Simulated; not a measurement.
Input file for the unnamed code:

Unnamed-code input:
```yaml
crystal:
  lattice:
    - [3.127265355, 0.0, 0.0]
    - [-1.5636326775, 2.7082912418, 0.0]
    - [0.0, 0.0, 12.2018737419]
  atoms:
    - { symbol: Mo, position: [0.0, 0.0, 0.25] }
    - { symbol: Mo, position: [0.0, 0.0, 0.75] }
    - { symbol: S, position: [0.3333333333, 0.6666666667, 0.3771371942] }
    - { symbol: S, position: [0.6666666667, 0.3333333333, 0.6228628058] }
    - { symbol: S, position: [0.6666666667, 0.3333333333, 0.8771371942] }
    - { symbol: S, position: [0.3333333333, 0.6666666667, 0.1228628058] }
kpoints:
  mp_grid: { grid: [10, 10, 3] }
basis: { xc_grid: 2 }
hamiltonian:
  xc: lda
  pseudopotentials: { paw: { folder: ./paw }, kind: paw }
scf:
  occupations: { method: gaussian, width: 0.01 }
relax:
  f_tol: 0.002
  max_steps: 60
  cell: { stress_tol: 0.015 }
output: { eigenvalues: true }
```

Output (shortened):

```
Relaxation: its limit of steps is 60 (relax.max_steps)
Pseudopotentials: kind: paw
Pseudopotential: Mo, paw, valence charge 14
Pseudopotential: S, paw, valence charge 6
Functional definition: SPW92
Crystal: 6 atoms, lattice volume = 103.344 Å³
Basis set: ecut = 420 eV, 2009 PW (Γ), exchange–correlation on 48×48×180 points (8 copies of the dense FFT grid, shifted against one another)
Bands: 32, of which v1, the nominal top of the filled ones, is band 26 counted from 1 (25 counted from 0)
Symmetry: 24 space group operations
Space group: P63/mmc (ITA 194), of the structure as read, at distance tolerance 4.7e-5 Å
k-points: 28 of 300
PAW frozen core: Mo, regenerated for the run's functional, and the local potential with it
PAW frozen core: S, regenerated for the run's functional, and the local potential with it
Initial density: superposition of atomic densities (chi_scale 0.1, normalization cell, long waves kept (reshape's long-wave potential 0.07 eV rms))
Initial wavefunctions: pseudopotential atomic-orbital guess
Eigensolver: davidson
Functional: x = slater, c = lda
all-band conjugate gradients solve this SCF's bands
SCF 1 converged in 8 iterations: F = -13169.781818 eV  dr2 = 8.08e-9
relax step   1: F+E_penalty+E_count = -13169.78181821 eV  Δ(F+E_penalty+E_count) = +0.000e0 eV  max|allowed force component| = 3.024e-3 eV/Å  Δτ_max = 0.0000 Å  P = +0.013 GPa  Ω = 103.344 Å³  (8 SCF iters, dr2 threshold 1.00e-7 eV, accepted)
density extrapolation: transplant  |δρ|_rms = 4.038e-2 e/Å³  SAD shift = 6.675e-4 e/Å³
Crystal: 6 atoms, lattice volume = 103.421 Å³
Initial density: handed on by an earlier stage of this run
Initial wavefunctions: those handed on with the density
SCF 2 converged in 6 iterations: F = -13169.781788 eV  dr2 = 3.24e-10
relax step   2: F+E_penalty+E_count = -13169.78178750 eV  Δ(F+E_penalty+E_count) = +3.071e-5 eV  max|allowed force component| = 6.182e-3 eV/Å  Δτ_max = 0.0007 Å  P = -0.028 GPa  Ω = 103.421 Å³  energy of the carried Pulay correction = -1.853e-5 eV  (6 SCF …
density extrapolation: transplant  |δρ|_rms = 4.037e-2 e/Å³  SAD shift = 5.470e-4 e/Å³
Crystal: 6 atoms, lattice volume = 103.356 Å³
SCF 3 converged in 8 iterations: F = -13169.781822 eV  dr2 = 1.22e-12
relax step   3: F+E_penalty+E_count = -13169.78182159 eV  Δ(F+E_penalty+E_count) = -3.376e-6 eV  max|allowed force component| = 3.189e-6 eV/Å  Δτ_max = 0.0000 Å  P = -0.001 GPa  Ω = 103.356 Å³  energy of the carried Pulay correction = -2.790e-6 eV  (8 SCF iters, accepted)
Crystal: 6 atoms, lattice volume = 103.356 Å³
Initial wavefunctions: pseudopotential atomic-orbital guess (no wavefunctions were taken with the density)
SCF 4 converged in 12 iterations: F = -13169.781824 eV  dr2 = 1.33e-15
relax step   4: F+E_penalty+E_count = -13169.78182387 eV  Δ(F+E_penalty+E_count) = -2.276e-6 eV  max|allowed force component| = 4.166e-6 eV/Å  Δτ_max = 0.0000 Å  P =  0.000 GPa  Ω = 103.356 Å³  stress off target by 3.60e-3 GPa  SCF on the basis re-selected at …
SCF converged after 12 iterations
Stability not checked: this state was not tested for a lower state beside it, because too few of the mixer's solves of this state at the end of the SCF gave a …
Free energy (F): -13169.781824 eV
Harris-Foulkes:  -13169.781824 eV  (|F-HF|=5.46e-12)
Internal energy: -13169.781824 eV  (E = F + TS)
E sigma→0 (E₀):  -13169.781824 eV
Fermi energy:    11.732573 eV
--- Per-component energies (eV) ---
  E_band       = -295.594145
  E_kinetic    = 1276.069926
  E_local      = -3886.493337  (includes V_loc(G=0)·N_el)
  E_nonlocal   = 448.785341
  E_hartree    = 1503.852029
  E_xc         = -706.364502
  E_vxc        = -774.581279  (∫ρ·V_xc dr)
  E_paw        = -8507.236454  (= ΣΔE_a)
  E_vpaw       = -367.078933  (= ΣTr[D̂ρ^β])
  E_aug_tail   = 0.000078  (compensation charges beyond the density's cutoff)
  E_ewald      = -3299.953326
  E_core_change = 1.558422  (= ΣΔE_core)
  E_smearing   =  0.000000  (= −TS)
  E_closure    = 0.000000  (closes the sum)
  Σ components = -13169.781824   (vs F -13169.781824, Δ=0.00e0)
--- Forces (eV/Å), atoms counted from 1 ---
  atom   1  Mo     0.00000000     0.00000000     0.00000000
  atom   2  Mo     0.00000000     0.00000000     0.00000000
  atom   3  S      0.00000000     0.00000000    -0.00000417
  atom   4  S      0.00000000     0.00000000     0.00000417
  atom   5  S      0.00000000     0.00000000    -0.00000417
  atom   6  S      0.00000000     0.00000000     0.00000417
  max |Σ_I F_I| component: 1.73e-17 eV/Å
--- Stress (GPa, compression-positive) ---
        0.001095       0.000000       0.000000
        0.000000       0.001095       0.000000
        0.000000       0.000000      -0.003603
  P = ⅓ Tr σ = -0.0005 GPa (-0.005 kbar)
  The stress holds the Pulay correction. Without it, at fixed plane waves, as pw.x and ABINIT print it: P = -0.0391 GPa
  The stress includes an estimate of the error left by incomplete SCF convergence (largest component 0.0000 GPa).
--- Band table (eV; the first three rows and the last of 28) ---
  k-point 0: bands = ["-50.0873", "-50.0873", "-24.3403", "-24.3402", "-24.0524", "-24.0524", "-24.0524", "-24.0524", "-3.8874", "-3.5925", "-2.5975", "-2.0997", "4.1285", "5.2328", "7.5701", "7.8719", "7.8719", "7.8907", "7.8907", "9.0518", "9.0518", …
  k-point 1: bands = ["-50.0873", "-50.0873", "-24.3403", "-24.3402", "-24.0524", "-24.0524", "-24.0524", "-24.0524", "-3.8289", "-3.6862", "-2.4558", "-2.2118", "4.3492", "4.8776", "7.8766", "7.8766", "7.8860", "7.8860", "8.0688", "9.0357", "9.0545", …
  k-point 2: bands = ["-50.0827", "-50.0827", "-24.3314", "-24.3313", "-24.0972", "-24.0972", "-24.0625", "-24.0625", "-3.7259", "-3.4333", "-2.5223", "-2.0458", "4.3086", "5.4054", "7.2809", "7.5331", "7.5611", "8.0363", "8.0616", "8.4965", "8.7929", …
  k-point 27: bands = ["-50.0338", "-50.0338", "-24.4139", "-24.4139", "-24.3132", "-24.3132", "-24.2364", "-24.2363", "-1.4356", "-1.4240", "-1.3739", "-1.3586", "4.9173", "4.9372", "5.4138", "5.5473", "6.4341", "6.6216", "6.9524", "7.0894", "7.3333", …
  band table: 32 of 32 bands, residual norms ≤ 1.0e-3 eV
--- Relaxed structure (3 steps of the walk, 2 accepted, 1 SCFs on fresh bases) ---
  F+E_penalty+E_count = -13169.78182387 eV   max|allowed force component| = 4.166e-6 eV/Å   (the final SCF, on the basis selected at the relaxed cell)
to start a new deck from the relaxed geometry:
  cell:  # Å, volume = 103.3559 Å³
    - [3.1277641291415645, 0.0, 0.0]
    - [-1.5638820645707823, 2.7087231928823066, 0.0]
    - [0.0, 0.0, 12.199348479514988]
  atoms:
    - { symbol: Mo, position: [0.0, 0.0, 0.25] }
    - { symbol: Mo, position: [0.0, 0.0, 0.75] }
    - { symbol: S, position: [0.3333333333333333, 0.6666666666666666, 0.37713649852022196] }
    - { symbol: S, position: [0.6666666666666666, 0.3333333333333333, 0.6228635014797782] }
    - { symbol: S, position: [0.6666666666666666, 0.3333333333333333, 0.8771364985202219] }
    - { symbol: S, position: [0.3333333333333333, 0.6666666666666666, 0.12286350147977812] }
```

Cost: roughly 18 core-seconds on shared cores.

Space group P6_3/mmc. The workflow started from a Materials Project entry (that database holds measured and hypothetical structures alike). Its sites differ from those of the usual phase in this space group: another stacking or structure type. The LDA relaxation kept the symmetry of its start; whether a distortion lowers the energy is not shown. The run is not spin-polarised. A crystal of weakly bound layers computed without a dispersion correction: the cell and the soft elastic constants depend strongly on that. Spin–orbit coupling is left out wherever it is not named.

Potentials: the earlier of the program's two PAW sets. The files were generated under PBE; for other functionals the program regenerates the frozen cores, and for LDA and PBEsol the local potential too.

The unnamed code is a plane-wave DFT program.
